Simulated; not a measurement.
**EuHg₃ (AuCu3-type structure)**

Computed with an electronic-structure code (plane waves, PAW, 420 eV cutoff): PBE, scalar-relativistic, collinear spin, 8×8×4 k-mesh, Gaussian smearing of 0.05 eV. The datasets are the program's generated set soft_2.

```yaml
crystal:
  lattice:
    - [4.79029, 0.00000, 4.79029]
    - [0.00000, 4.79029, 4.79029]
    - [0.00000, 0.00000, 9.58058]
  atoms:
    - { symbol: Eu, position: [0.00000, 0.00000, 0.00000] }
    - { symbol: Hg, position: [0.00000, 0.50000, 0.00000] }
    - { symbol: Hg, position: [0.50000, 0.50000, 0.50000] }
    - { symbol: Hg, position: [0.50000, 0.00000, 0.00000] }
    - { symbol: Eu, position: [0.00000, 0.00000, 0.50000] }
    - { symbol: Hg, position: [0.00000, 0.50000, 0.50000] }
    - { symbol: Hg, position: [0.50000, 0.50000, 0.00000] }
    - { symbol: Hg, position: [0.50000, 0.00000, 0.50000] }
```

The cell came from substitution into a structure type; whether the compound takes it is for experiment to say.

Magnetic state: antiferromagnetic, site spin moments Eu 6.87, -6.87 μB.

The run above is the reference. The same cell was run again with other input settings; several of them aren't fit for production, so the rows show the settings' effect and aren't properties of the material.

| keys changed | outcome | ΔE (meV/atom) | P (GPa) | gap on the mesh (eV) | cell moment (μB) | largest force component (eV/Å) | SCF iterations | rough core-seconds | new warnings |
| --- | --- | --- | --- | --- | --- | --- | --- | --- | --- |
| none (reference) | converged | 0.0 | 0.0 | metal | 0.00 | 0.000 | – | – | – |
| kpoints.mp_grid.grid: [8, 8, 4] → [5, 5, 3]; crystal.symmetry: {"detect": false} | converged | 3.1 | 0.0 | metal | 0.00 | 0.000 | 13 | 210 | – |
| scf.occupations.method: "gaussian" → "fermi_dirac"; scf.occupations.width: 0.05 → 0.2 | converged | 1.8 | -0.2 | metal | 0.00 | 0.000 | 14 | 50 | – |
| scf.occupations.method: "gaussian" → "fermi_dirac"; scf.convergence.dr2_threshold: 1e-11 | converged | 0.6 | 0.0 | metal | 0.00 | 0.000 | 15 | 50 | – |
| scf.convergence.dr2_threshold: 1e-08 | converged | 0.0 | 0.0 | metal | 0.00 | 0.000 | 14 | 50 | stress scf threshold loose |
| scf.algorithm: "direct_min"; basis.ecutrho_ratio: 4 → 12 | converged | 0.0 | 0.0 | metal | 0.00 | 0.000 | 10 | 270 | – |

These changes also left energy (to 0.1 meV/atom), pressure, gap, moment and forces as in the reference: scf.n_extra_bands: 4.

ΔE is the energy with the smearing extrapolated to zero. It is left out where the change alters the Hamiltonian or the spin treatment. The varied runs start from atomic densities (corrected by the program's trained start where that serves), with the default search for lower states unless a row changes it, while the reference went on from a saved state, so a magnet may end in another state whatever the setting.

Problem. What happens with these changes: scf.initial_density.chi_scale: 0.3; hamiltonian.xc: "pbe" → "pbesol"?

Solution. outcome converged, P (GPa) -3.4, gap on the mesh (eV) metal, cell moment (μB) 0.00, largest force component (eV/Å) 0.000, SCF iterations 13, rough core-seconds 50.

Of the reference: Without a U the 4f levels of Eu lie too near the Fermi level, so their share of the states there, and what hangs on it, is overstated. These numbers lack spin–orbit coupling. The run wasn't fully tested for a lower electronic state. Site moments are of spin, integrated over atomic spheres.

Hardware used for the timed runs behind this: 2 threads of Arm Neoverse V2. The hosts were shared, and the program was a development build.
